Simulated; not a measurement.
Input:

CuC6:
```cif
data_C6Cu
_chemical_formula_sum 'C6 Cu1'
_space_group_name_H-M_alt 'P 1'
_space_group_IT_number 1
_cell_length_a 4.30776
_cell_length_b 4.30776
_cell_length_c 3.61306
_cell_angle_alpha 90.000
_cell_angle_beta 90.000
_cell_angle_gamma 120.000
loop_
_space_group_symop_operation_xyz
  'x, y, z'
loop_
_atom_site_label
_atom_site_type_symbol
_atom_site_fract_x
_atom_site_fract_y
_atom_site_fract_z
_atom_site_occupancy
C1 C 0.33606 0.33606 0.00000 1
C2 C 0.33606 0.00000 0.00000 1
C3 C 0.66394 0.00000 0.00000 1
C4 C 0.66394 0.66394 0.00000 1
C5 C 0.00000 0.66394 0.00000 1
C6 C 0.00000 0.33606 0.00000 1
Cu1 Cu 0.00000 0.00000 0.50000 1
```

This is the LDA-relaxed structure.

Problem. All from the unnamed program at the LDA level (PAW), unless another level is named. Give the electronic character.

Solution. metallic (no gap).

Problem. Predict the formation energy from the elements (no fitted shifts).

Solution. 0.44 eV/atom.

Problem. Give the density of states at the Fermi level.

Solution. 0.24 states/eV per atom (mean over ±0.08 eV).

Space group P6/mmm. The start of the workflow was typed in or built on a structure type; neither database checked (COD, Materials Project) lists it. Its standing as an ambient phase is unchecked. Symmetry was held in the LDA relaxation. At this level the phase is mechanically unstable. No spin polarisation was allowed. The volume moved by -25 % from the start of the relaxation. Its formation energy is positive at this level, so the cell may be metastable or incomplete. The program gave a warning on the electronic state, which may not be the lowest. The references are the lowest solids computed at this level, not always the standard phases.

Potentials: the earlier of the program's two PAW sets. The files were generated under PBE; for other functionals the program regenerates the frozen cores, and for LDA and PBEsol the local potential too.
